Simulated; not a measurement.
Molecular dynamics on a 1×1×1 supercell (4 atoms) of NaScSe₂ (ordering on rocksalt), relaxed with r2SCAN. Forces come from PBEsol: a Nosé-Hoover thermostat at fixed volume, 100 K, steps of 3 fs. Computed, non-magnetic; the trajectory is short and the cell small, so nothing here is a converged average. The structure comes from a prototype and may be hypothetical.

```yaml
crystal:
  lattice:
    - [1.9633333135, 1.1335310171, 6.8793179301]
    - [-1.9633333135, 1.1335310171, 6.8793179301]
    - [0.0, -2.2670620341, 6.8793179301]
  atoms:
    - { symbol: Na, position: [1.0, 0.0, 0.0] }
    - { symbol: Sc, position: [0.5, 0.5, 0.5] }
    - { symbol: Se, position: [0.2398782092, 0.2398782092, 0.2398782092] }
    - { symbol: Se, position: [0.7601217908, 0.7601217908, 0.7601217908] }
kpoints:
  mp_grid: { grid: [4, 4, 4] }
hamiltonian:
  xc: pbesol
scf:
  occupations: { method: fermi_dirac, width: 0.02 }
md:
  ensemble: nvt_nose_hoover
  temperature: 100
  timestep: 3.0
  n_steps: 30
  initial_velocities: maxwell_boltzmann
  seed: 3225
```

Command: `dft run input.yaml --threads 4 --pin off --max-ram 3686MiB --backend cpu --events-out ev --progress --plain --runs-dir out`.

Q: It ran on 4 threads of Arm Neoverse V1 (shared host). About how long did it take, and how much host memory at the peak?

A: About 49 s, with a peak of 0.47 GiB.

| step | t (fs) | T (K) | free energy F from step 0 (meV/atom) | kinetic energy (meV/atom) | largest force (eV/Å) |
| --- | --- | --- | --- | --- | --- |
| 0 | 0 | 100 | 0.0 | 9.7 | 0.16 |
| 1 | 3 | 101 | -0.1 | 9.8 | 0.16 |
| 2 | 6 | 101 | -0.1 | 9.8 | 0.15 |
| 3 | 9 | 100 | 0.0 | 9.7 | 0.15 |
| 4 | 12 | 97 | 0.2 | 9.4 | 0.16 |
| 5 | 15 | 94 | 0.6 | 9.1 | 0.17 |
| 6 | 18 | 90 | 1.0 | 8.7 | 0.18 |
| 7 | 21 | 85 | 1.4 | 8.3 | 0.19 |
| 8 | 24 | 80 | 2.0 | 7.7 | 0.21 |
| 9 | 27 | 73 | 2.6 | 7.1 | 0.22 |
| 10 | 30 | 67 | 3.2 | 6.5 | 0.24 |
| 11 | 33 | 60 | 3.9 | 5.8 | 0.26 |
| 12 | 36 | 53 | 4.6 | 5.2 | 0.28 |
| 13 | 39 | 46 | 5.3 | 4.5 | 0.30 |
| 14 | 42 | 40 | 6.0 | 3.8 | 0.32 |
| 15 | 45 | 33 | 6.6 | 3.2 | 0.34 |
| 16 | 48 | 27 | 7.2 | 2.6 | 0.36 |
| 17 | 51 | 22 | 7.8 | 2.1 | 0.38 |
| 18 | 54 | 17 | 8.2 | 1.6 | 0.40 |
| 19 | 57 | 13 | 8.7 | 1.2 | 0.41 |
| 20 | 60 | 9 | 9.0 | 0.9 | 0.43 |
| 21 | 63 | 7 | 9.3 | 0.7 | 0.44 |
| 22 | 66 | 5 | 9.4 | 0.5 | 0.44 |
| 23 | 69 | 5 | 9.5 | 0.5 | 0.45 |
| 24 | 72 | 6 | 9.4 | 0.5 | 0.45 |
| 25 | 75 | 7 | 9.3 | 0.7 | 0.45 |
| 26 | 78 | 10 | 9.0 | 1.0 | 0.45 |
| 27 | 81 | 14 | 8.7 | 1.4 | 0.44 |
| 28 | 84 | 19 | 8.2 | 1.9 | 0.42 |
| 29 | 87 | 25 | 7.7 | 2.4 | 0.41 |
| 30 | 90 | 32 | 7.1 | 3.1 | 0.39 |

The temperature starts at 100 K, is lowest at step 23 (5 K, 69 fs) and ends at 32 K. The thermostat hasn't had time to restore it. The atoms start on their lattice sites with kinetic energy alone, so much of it first passes into potential energy. 

Positions (Å) and forces (eV/Å) at step 30:
```
Na   2.069   1.203   6.891    -0.111  -0.075   0.012
Sc  -0.031   0.004  10.332     0.061  -0.035  -0.132
Se  -0.064  -0.017   4.904     0.285   0.088   0.252
Se   0.051  -0.006  15.724    -0.235   0.022  -0.132
```
